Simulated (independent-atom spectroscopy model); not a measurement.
## Electron backscattering and penetration of KGaH₄

Material: KGaH₄, density 2.097 g/cm³ (from a DFT-relaxed cell). Monte Carlo simulation with 6000 electron tracks, free-atom Dirac elastic cross sections and the Joy-Luo stopping power; no straggling, secondaries or channelling.

Beam tilt 30° from the normal.

| beam (keV) | backscatter coefficient | mean exit energy / beam energy | depth holding 99 % of tracks (nm) | median deposition depth (nm) | radius holding 90 % of exits (nm) |
| --- | --- | --- | --- | --- | --- |
| 3 | 0.29 | 0.68 | 190 | 56 | 110 |
| 20 | 0.31 | 0.69 | 4000 | 1200 | 2500 |
| 25 | 0.31 | 0.69 | 5800 | 1800 | 3700 |

Run: 1.6 s of CPU time on 1 thread of Intel(R) Xeon(R) Processor @ 2.60GHz (shared host), peak memory 0.87 GiB.
